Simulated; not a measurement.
Formation energies at 0 K from plane-wave PAW r²SCAN, against the elements in the same set-up, with no fitted corrections:

```
phase                                         ΔH_f (eV/atom)
--------------------------------------------  --------------
Te4Mo3, R-3 (Te on 6c, Te on 18f, Mo on 18f)          -0.303
Te2Mo, P6_3/mmc (Te on 4f, Mo on 2c)                  -0.304
```

Question: Is TeMo, NiAs type stable against these phases and the elements? Estimate its formation energy too.

Answer: Its ΔH_f is 0.211 eV/atom. The lowest competing mixture is 0.88 Te4Mo3 + 0.12 Mo (fractions of atoms) at -0.265 eV/atom, so it lies 477 meV/atom above it and would decompose. The full set behind this holds at least three quarters of the ordered compounds of these elements in the selection from the Crystallography Open Database that was checked; others could change the result.

Standing as an ambient phase not checked: TeMo, NiAs type; Te4Mo3, R-3 (Te on 6c, Te on 18f, Mo on 18f). Weakly bound layers, chains or molecules computed without a dispersion correction, so cells and soft constants are ill determined: Te2Mo, P6_3/mmc (Te on 4f, Mo on 2c). All cells were relaxed under the symmetry of their starts (and spin orders); stability against distortions was not tested throughout. Rows with no word on spin ran without spin polarisation. Scalar-relativistic: spin–orbit coupling is off unless named, which matters more the heavier the elements.

Potentials: the later of the program's two PAW sets.

Formation energies count from the lowest solids of the elements computed at the same level, not from gases.
